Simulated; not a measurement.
## From formation energies to a reaction energy: GaRe2Sb3

The calculation used an electronic-structure code, DFT PBE, scalar-relativistic, plane waves, PAW. Settings: cutoff 420 eV, Γ-centred meshes spaced at most about 0.3 Å⁻¹, and about 0.25 Å⁻¹ or finer for metals (2π included), Gaussian smearing. No spin polarisation.

Formation energies are uncorrected and refer to the elements' standard structures at the same level.

These are static total energies at zero pressure. Spin–orbit coupling, which can matter for Re and Sb, is left out.

A trial structure of GaRe2Sb3 (reached from: Hf2GaSb3 type (P-4m2); relaxed: space group P-4m2 (No. 115), a = 3.965 Å, c = 7.512 Å) has a formation energy of 0.419 eV/atom. At its composition the lowest mixture among the elements and 4 reference phases computed alike (others may be missing) consists of these:

| phase | source | ΔE_f (eV/atom) |
| --- | --- | --- |
| Re (solid) | element | -0.002 |
| Sb (solid) | element | -0.002 |
| GaSb (F-43m) | Materials Project | -0.166 |

The lowest database cells of Re (-0.002) and Sb (-0.002) lie slightly below the reference, hence the non-zero entries.

**Question.** Write the balanced decomposition and find its energy per atom, per formula unit and per mole of formula units.

**Answer.** Balancing Ga, Re and Sb gives GaRe2Sb3 → 2 Re + 2 Sb + GaSb. The left side holds 6 atoms, and the products take 2/6 (Re), 2/6 (Sb) and 2/6 (GaSb) of them. The mixture therefore lies at 2/6 × (-0.002) + 2/6 × (-0.002) + 2/6 × (-0.166) = -0.057 eV/atom. The reaction energy is -0.057 − (0.419) = -0.476 eV/atom. Times 6 atoms that is -2.856 eV per GaRe2Sb3, and times 96.485 it is -276 kJ per mole of GaRe2Sb3. Decomposition is downhill, so the trial structure is unstable against this mixture.
